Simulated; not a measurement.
Q: EuSe (rock salt, space group No. 225) is relaxed with DFT-PBEsol with PAW potentials. What lattice parameters of the conventional cell result?

A: a = 5.974 Å.

These are the values of the symmetrised cell.

Q: Is it a metal or does it have a gap at this level?

A: No gap at this level.

Space group Fm-3m (rock salt). The workflow started from an entry of the Crystallography Open Database (COD). Whether it is the stable phase at ambient conditions was not checked. The PBEsol relaxation kept the symmetry of its start; whether a distortion lowers the energy is not shown. The final state is ferromagnetic, chosen from 3 collinear starts compared on coarse meshes (ties went to the first, and starts can fall back to one state), not a proven ground state. The 4f shell is in the valence, and the state reached may lie above the lowest one. No Hubbard U is applied. Real EuSe is a magnetic semiconductor, so the missing gap is a failure of this level, not a property of the compound. The lattice parameter is also clearly shorter than the measured one. Spin–orbit coupling is left out wherever it is not named.

Potentials: the later of the program's two PAW sets.
